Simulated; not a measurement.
Sr3NbN3 — ⁸⁷Sr nuclear quadrupole resonance

Cell: a computed structure from the Materials Project (it need not be an observed phase), taken as it stands.

```xyz
14
Lattice="7.9672 0.0000 0.0000 -3.9836 6.8998 0.0000 0.0000 0.0000 5.5077" Properties=species:S:1:pos:R:3 pbc="T T T"
Sr    4.4651    4.4402    1.3769
Sr    5.5963    0.8128    1.3769
Sr    1.8893    1.6468    1.3769
Sr   -0.4815    2.4596    4.1308
Sr   -1.6128    6.0870    4.1308
Sr    2.0943    5.2530    4.1308
Nb    3.9836    2.2999    4.1308
Nb    0.0000    4.5999    1.3769
N     4.4607    4.2038    4.1308
N     5.3939    0.9348    4.1308
N     2.0962    1.7612    4.1308
N    -0.4771    2.6960    1.3769
N    -1.4103    5.9650    1.3769
N     1.8874    5.1386    1.3769
```

Atoms are numbered from 1 in the order listed; like atoms form one site, named after its first atom.

All values are calculated (DFT, r2SCAN, plane waves and PAW, scalar-relativistic, collinear spin, 500 eV cutoff, Γ-centred 4×4×5 k-points, Fermi–Dirac smearing 0.02 eV), not measured. Start moments as typed (μB): 2 on each Nb, none on the rest.

⁸⁷Sr: I = 9/2, Q = 305.0 mb (year-2017 value). Static lattice, zero field.

Q: At which frequencies do the ⁸⁷Sr NQR lines lie?

A: For I = 9/2 and η = 0 the lines are |C_Q|/24 times 1, 2, 3 and 4; η shifts the lowest up most.

```tsv
site	atoms	V_zz (10²¹ V/m²)	C_Q (MHz)	η	line frequencies (MHz)
Sr	1, 2, 3, 4, 5, 6	9.50	70.0	0.21	3.90, 5.59, 8.68, 11.6
```

The largest force is 0.5 eV/Å, so the atoms aren't at the calculated equilibrium and relaxing them would move these values. The program didn't check the stability of this electronic state in full, so a lower one may lie near. Without spin–orbit coupling (the program notes it for Sr) the gradients can shift by some per cent, and by up to a factor of two, as the program warns. The start moments die out, and the run ends without spin.

Timing: the run behind this (14 atoms in its input) took 3.6 min on one thread of Arm Neoverse V2, with a peak memory of 1.6 GiB. The command was `dft run input.yaml --threads 1 --pin off --max-ram 3072MiB --backend cpu --events-out ev --progress --plain --runs-dir out`. The host was shared, and the program was a development build.
